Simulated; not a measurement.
A run. Input:

Input:
```yaml
crystal:
  lattice:
    - [5.0355178696, 0.0, 0.0]
    - [0.0, 5.8961138519, 0.0]
    - [-0.1080884974, 0.0, 5.0678316109]
  atoms:
    - { symbol: Cd, position: [0.5, 0.6925905987, 0.75] }
    - { symbol: Cd, position: [0.5, 0.3074094013, 0.25] }
    - { symbol: W, position: [0.0, 0.1781763248, 0.75] }
    - { symbol: W, position: [0.0, 0.8218236752, 0.25] }
    - { symbol: O, position: [0.7984414046, 0.0959231867, 0.0501657729] }
    - { symbol: O, position: [0.2015585954, 0.9040768133, 0.9498342271] }
    - { symbol: O, position: [0.2015585954, 0.0959231867, 0.4498342271] }
    - { symbol: O, position: [0.7984414046, 0.9040768133, 0.5501657729] }
    - { symbol: O, position: [0.7582386795, 0.3695667621, 0.6150748499] }
    - { symbol: O, position: [0.2417613205, 0.6304332379, 0.3849251501] }
    - { symbol: O, position: [0.2417613205, 0.3695667621, 0.8849251501] }
    - { symbol: O, position: [0.7582386795, 0.6304332379, 0.1150748499] }
kpoints:
  mp_grid: { grid: [6, 5, 6] }
hamiltonian:
  xc: r2scan
  pseudopotentials: { kind: paw }
scf:
  occupations: { method: fixed }
elastic: { mode: relaxed_ion, stencil: two_point, amplitude: 0.005, f_tol: 0.0005 }
```

Output (shortened):

```
Pseudopotential: Cd, paw, valence charge 20
Pseudopotential: W, paw, valence charge 14
Pseudopotential: O, paw, valence charge 6
Functional definition: r2SCAN
Crystal: 12 atoms, lattice volume = 150.464 Å³
Basis set: ecut = 500 eV, 3813 PW (Γ), exchange–correlation on 160×180×160 points (64 copies of the dense FFT grid, shifted against one another)
Bands: 70, of which v1, the nominal top of the filled ones, is band 58 counted from 1 (57 counted from 0)
Symmetry: 4 space group operations
Space group: P2/c (ITA 13), of the structure as read, at distance tolerance 5.3e-5 Å
k-points: 60 of 180
SCF 1 converged in 13 iterations: F = -41883.749410 eV  dr2 = 4.74e-14
relax step   1: F+E_penalty+E_count = -41883.74941002 eV  Δ(F+E_penalty+E_count) = +0.000e0 eV  max|allowed force component| = 9.329e-4 eV/Å  Δτ_max = 0.0000 Å  (13 SCF iters, accepted)
Crystal: 12 atoms, lattice volume = 150.464 Å³
SCF 2 converged in 11 iterations: F = -41883.749410 eV  dr2 = 3.75e-14
relax step   2: F+E_penalty+E_count = -41883.74941021 eV  Δ(F+E_penalty+E_count) = -1.889e-7 eV  max|allowed force component| = 4.135e-4 eV/Å  Δτ_max = 0.0001 Å  (11 SCF iters, accepted)
Crystal: 12 atoms, lattice volume = 150.464 Å³
SCF 3 converged in 10 iterations: F = -41883.749410 eV  dr2 = 1.46e-15
Crystal: 12 atoms, lattice volume = 150.464 Å³
SCF 4 converged in 2 iterations: F = -41883.749410 eV  dr2 = 1.03e-15
Crystal: 12 atoms, lattice volume = 149.712 Å³
Basis set: ecut = 500 eV, 3787 PW (Γ), exchange–correlation on 160×180×160 points (64 copies of the dense FFT grid, shifted against one another)
SCF 5 converged in 13 iterations: F = -41883.745304 eV  dr2 = 3.83e-14
relax step   1: F+E_penalty+E_count = -41883.74530371 eV  Δ(F+E_penalty+E_count) = +0.000e0 eV  max|allowed force component| = 1.140e-1 eV/Å  Δτ_max = 0.0000 Å  (13 SCF iters, accepted)
Crystal: 12 atoms, lattice volume = 149.712 Å³
SCF 6 converged in 12 iterations: F = -41883.746555 eV  dr2 = 7.72e-14
relax step   2: F+E_penalty+E_count = -41883.74655496 eV  Δ(F+E_penalty+E_count) = -1.251e-3 eV  max|allowed force component| = 6.038e-2 eV/Å  Δτ_max = 0.0085 Å  (12 SCF iters, accepted)
Crystal: 12 atoms, lattice volume = 149.712 Å³
SCF 7 converged in 11 iterations: F = -41883.746990 eV  dr2 = 2.20e-14
relax step   3: F+E_penalty+E_count = -41883.74698972 eV  Δ(F+E_penalty+E_count) = -4.348e-4 eV  max|allowed force component| = 1.493e-2 eV/Å  Δτ_max = 0.0029 Å  (11 SCF iters, accepted)
Crystal: 12 atoms, lattice volume = 149.712 Å³
SCF 8 converged in 11 iterations: F = -41883.747007 eV  dr2 = 1.13e-14
relax step   4: F+E_penalty+E_count = -41883.74700721 eV  Δ(F+E_penalty+E_count) = -1.749e-5 eV  max|allowed force component| = 8.508e-3 eV/Å  Δτ_max = 0.0006 Å  (11 SCF iters, accepted)
Crystal: 12 atoms, lattice volume = 149.712 Å³
SCF 9 converged in 11 iterations: F = -41883.747015 eV  dr2 = 1.79e-14
relax step   5: F+E_penalty+E_count = -41883.74701546 eV  Δ(F+E_penalty+E_count) = -8.247e-6 eV  max|allowed force component| = 2.654e-3 eV/Å  Δτ_max = 0.0008 Å  (11 SCF iters, accepted)
Crystal: 12 atoms, lattice volume = 149.712 Å³
SCF 10 converged in 9 iterations: F = -41883.747016 eV  dr2 = 9.03e-14
relax step   6: F+E_penalty+E_count = -41883.74701580 eV  Δ(F+E_penalty+E_count) = -3.469e-7 eV  max|allowed force component| = 1.113e-3 eV/Å  Δτ_max = 0.0001 Å  (9 SCF iters, accepted)
Crystal: 12 atoms, lattice volume = 149.712 Å³
[...]
relax step   6: F+E_penalty+E_count = -41883.74913274 eV  Δ(F+E_penalty+E_count) = +1.329e-7 eV  max|allowed force component| = 1.067e-3 eV/Å  Δτ_max = 0.0003 Å  (11 SCF iters, rejected (line search))
Crystal: 12 atoms, lattice volume = 150.463 Å³
SCF 85 converged in 10 iterations: F = -41883.749133 eV  dr2 = 5.49e-14
relax step   7: F+E_penalty+E_count = -41883.74913328 eV  Δ(F+E_penalty+E_count) = -4.064e-7 eV  max|allowed force component| = 5.999e-4 eV/Å  Δτ_max = 0.0001 Å  (10 SCF iters, accepted)
Crystal: 12 atoms, lattice volume = 150.463 Å³
SCF 86 converged in 10 iterations: F = -41883.749133 eV  dr2 = 1.29e-14
relax step   8: F+E_penalty+E_count = -41883.74913335 eV  Δ(F+E_penalty+E_count) = -6.867e-8 eV  max|allowed force component| = 2.489e-4 eV/Å  Δτ_max = 0.0001 Å  (10 SCF iters, accepted)
Crystal: 12 atoms, lattice volume = 150.463 Å³
SCF 87 converged in 2 iterations: F = -41883.749133 eV  dr2 = 6.71e-15
SCF converged after 2 iterations
Stability not checked: this state was not tested for a lower state beside it, because too few of the mixer's solves of this state at the end of the SCF gave a …
Free energy (F): -41883.749410 eV
Harris-Foulkes:  -41883.749410 eV  (|F-HF|=2.18e-11)
Internal energy: -41883.749410 eV  (E = F + TS)
E sigma→0 (E₀):  -41883.749410 eV
Fermi energy:    8.715381 eV
--- Per-component energies (eV) ---
  E_band       = -1460.639460
  E_kinetic    = 3314.318210
  E_local      = -11344.096892  (includes V_loc(G=0)·N_el)
  E_nonlocal   = 451.627947
  E_hartree    = 4769.968251
  E_xc         = -1416.657869
  E_vxc        = -1847.909176  (∫ρ·V_xc dr)
  E_paw        = -26681.302659  (= ΣΔE_a)
  E_vpaw       = -1689.239884  (= ΣTr[D̂ρ^β])
  E_aug_tail   = 0.008024  (compensation charges beyond the density's cutoff)
  E_vtau       = 114.715810  (kinetic-family band-sum trace: ∫τ·v_τ [+ j·A + Jᵃ·Aᵃ] dr)
  E_ewald      = -10975.053457
  E_core_change = -2.560966  (= ΣΔE_core)
  E_smearing   =  0.000000  (= −TS)
  E_closure    =  0.000000  (closes the sum)
  Σ components = -41883.749410   (vs F -41883.749410, Δ=0.00e0)
--- Forces (eV/Å), atoms counted from 1 ---
  atom   1  Cd     0.00000000    -0.00000005     0.00000000
  atom   2  Cd     0.00000000     0.00000005     0.00000000
  atom   3  W      0.00000000    -0.00002043     0.00000000
  atom   4  W      0.00000000     0.00002043     0.00000000
  atom   5  O      0.00001342     0.00010769    -0.00041343
  atom   6  O     -0.00001342    -0.00010769     0.00041343
  atom   7  O     -0.00001342     0.00010769     0.00041343
  atom   8  O      0.00001342    -0.00010769    -0.00041343
  atom   9  O     -0.00010363     0.00006431    -0.00016045
  atom  10  O      0.00010363    -0.00006431     0.00016045
  atom  11  O      0.00010363     0.00006431     0.00016045
  atom  12  O     -0.00010363    -0.00006431    -0.00016045
  max |Σ_I F_I| component: 0.0 eV/Å
--- Stress (GPa, compression-positive) ---
       -0.003286       0.000000       0.003145
        0.000000       0.000936       0.000000
        0.003147       0.000000      -0.006158
  P = ⅓ Tr σ = -0.0028 GPa (-0.028 kbar)
--- Band table (eV; the first three rows and the last of 60) ---
  k-point 0: bands = ["-93.6622", "-93.6620", "-67.2584", "-67.2521", "-53.8776", "-53.8751", "-53.8663", "-53.8635", "-53.8352", "-53.8350", "-30.9685", "-30.9375", "-30.9372", "-30.8557", "-30.8502", "-30.7820", "-10.3170", "-9.2442", "-9.0279", "-9.0199", …
  k-point 1: bands = ["-93.6622", "-93.6621", "-67.2580", "-67.2525", "-53.8775", "-53.8753", "-53.8661", "-53.8636", "-53.8352", "-53.8350", "-30.9681", "-30.9454", "-30.9292", "-30.8729", "-30.8323", "-30.7835", "-10.2369", "-9.2437", "-9.1349", "-9.1263", …
  k-point 2: bands = ["-93.6622", "-93.6621", "-67.2569", "-67.2537", "-53.8771", "-53.8759", "-53.8654", "-53.8640", "-53.8351", "-53.8350", "-30.9663", "-30.9540", "-30.9191", "-30.8907", "-30.8136", "-30.7886", "-10.0142", "-9.3806", "-9.2443", "-9.2021", …
  k-point 59: bands = ["-93.6621", "-93.6621", "-67.2553", "-67.2553", "-53.8766", "-53.8766", "-53.8647", "-53.8647", "-53.8351", "-53.8351", "-30.9626", "-30.9626", "-30.9063", "-30.9063", "-30.7977", "-30.7977", "-9.6254", "-9.6254", "-9.2285", "-9.2285", …
--- Elastic constants: 6 strain directions × 2 members + reference (group order 4) ---
  dense FFT box of the reference and of every strained cell: 40×45×40
  strains applied: 11, 22, 33, 23, 13, 12; error gains …
  reference relaxed by the batch: 2 steps …
  largest displacement 6.6e-5 Å; the constants are those of the deck's cell at these positions:
  atoms:
    - { symbol: Cd, position: [0.49999999999999994, 0.6925993717522468, 0.7499999999999999] }
    - { symbol: Cd, position: [0.49999999999999994, 0.30740062824775316, 0.25] }
    - { symbol: W, position: [-3.469446951953614e-18, 0.17818026827883746, 0.7499999999999999] }
    - { symbol: W, position: [0.0, 0.8218197317211626, 0.25] }
    - { symbol: O, position: [0.7984402257099464, 0.09591540416557347, 0.05015651987512837] }
    - { symbol: O, position: [0.20155977429005345, 0.9040845958344266, 0.9498434801248716] }
    - { symbol: O, position: [0.20155977429005342, 0.09591540416557347, 0.44984348012487163] }
    - { symbol: O, position: [0.7984402257099465, 0.9040845958344266, 0.5501565198751284] }
    - { symbol: O, position: [0.7582389184960254, 0.36957203852288806, 0.6150662314430241] }
    - { symbol: O, position: [0.24176108150397457, 0.6304279614771121, 0.38493376855697603] }
    - { symbol: O, position: [0.24176108150397457, 0.36957203852288806, 0.8849337685569759] }
    - { symbol: O, position: [0.7582389184960254, 0.6304279614771121, 0.115066231443024] }
  C = ∂σ_k/∂η_j (tension-positive GPa; Voigt order 11 22 33 23 13 12):
       204.256    102.085    115.511      0.000      3.242      0.000
       102.106    163.396     92.028      0.000    -15.950      0.000
       115.509     92.016    243.289      0.000     14.159      0.000
         0.000      0.000      0.000     53.979      0.000    -18.153
         3.249    -15.957     14.151      0.000     59.708      0.000
         0.000      0.000      0.000    -18.163      0.000     23.480
  reference stress σ⁰ (GPa):      0.003     -0.001      0.006      0.000     -0.003      0.000
  moduli (Voigt/Reuss/Hill, GPa): K = 136.69/131.31/134.00   G = 47.52/34.58/41.05   E = 111.74   ν = 0.361
  mechanically stable: yes (min eigenvalue of sym C = 15.02 GPa)
  strain η (Voigt 11):  stress-route row diagonal C_11 = 204.26 GPa, energy-path curvature d²(F+E_count+ΔE)/dδ²/Ω₀ = 204.23 GPa
         δ    σ_11 (GPa)             F (eV)   n_scf  n_hpsi   n_pw
    -5.000e-3      -1.0257      -41883.7470159       2   30714   3840   relax 7 steps, max|allowed force component| 1.42e-4 eV/Å
     5.000e-3       1.0168      -41883.7470053       2   30671   3860   relax 4 steps, max|allowed force component| 2.45e-4 eV/Å
  strain η (Voigt 22):  stress-route row diagonal C_22 = 163.40 GPa, energy-path curvature d²(F+E_count+ΔE)/dδ²/Ω₀ = 163.41 GPa
         δ    σ_22 (GPa)             F (eV)   n_scf  n_hpsi   n_pw
    -5.000e-3      -0.8331      -41883.7474635       2   30718   3820   relax 6 steps, max|allowed force component| 3.06e-4 eV/Å
     5.000e-3       0.8008      -41883.7475177       2   30706   3864   relax 4 steps, max|allowed force component| 3.84e-4 eV/Å
  strain η (Voigt 33):  stress-route row diagonal C_33 = 243.29 GPa, energy-path curvature d²(F+E_count+ΔE)/dδ²/Ω₀ = 243.28 GPa
         δ    σ_33 (GPa)             F (eV)   n_scf  n_hpsi   n_pw
    -5.000e-3      -1.2242      -41883.7465609       2   30678   3824   relax 6 steps, max|allowed force component| 2.19e-4 eV/Å
     5.000e-3       1.2087      -41883.7465668       2   30653   3872   relax 5 steps, max|allowed force component| 1.49e-4 eV/Å
  strain η (Voigt 23):  stress-route row diagonal C_44 = 53.98 GPa, energy-path curvature d²(F+E_count+ΔE)/dδ²/Ω₀ = 53.96 GPa
         δ    σ_23 (GPa)             F (eV)   n_scf  n_hpsi   n_pw
    -5.000e-3      -0.2699      -41883.7487765       2   47102   3846   relax 7 steps, max|allowed force component| 3.23e-4 eV/Å
     5.000e-3       0.2699      -41883.7487765       2   47073   3846   relax 6 steps, max|allowed force component| 4.28e-4 eV/Å
  strain η (Voigt 13):  stress-route row diagonal C_55 = 59.71 GPa, energy-path curvature d²(F+E_count+ΔE)/dδ²/Ω₀ = 59.70 GPa
         δ    σ_13 (GPa)             F (eV)   n_scf  n_hpsi   n_pw
    -5.000e-3      -0.3011      -41883.7486834       2   30692   3840   relax 6 steps, max|allowed force component| 1.26e-4 eV/Å
     5.000e-3       0.2960      -41883.7487300       2   30670   3860   relax 4 steps, max|allowed force component| 2.66e-4 eV/Å
  strain η (Voigt 12):  stress-route row diagonal C_66 = 23.48 GPa, energy-path curvature d²(F+E_count+ΔE)/dδ²/Ω₀ = 23.48 GPa
         δ    σ_12 (GPa)             F (eV)   n_scf  n_hpsi   n_pw
    -5.000e-3      -0.1174      -41883.7491333       2   47094   3852   relax 8 steps, max|allowed force component| 4.76e-4 eV/Å
     5.000e-3       0.1174      -41883.7491334       2   47091   3852   relax 8 steps, max|allowed force component| 2.49e-4 eV/Å
```

Cost: roughly 2.3 core-hours on shared cores.

The first step of the workflow began from a Materials Project structure, measured or hypothetical; the Crystallography Open Database files this formula in space group No. 13, but the cells were not matched. Whether it is the stable phase at ambient conditions was not checked. The cell was relaxed with r²SCAN under the symmetry of its start; whether a distortion lowers the energy is not shown. The run is not spin-polarised. No Hubbard U is applied. Scalar-relativistic: spin–orbit coupling is off unless named, which matters more the heavier the elements.

Potentials: the later of the program's two PAW sets.

The program is a plane-wave DFT code.
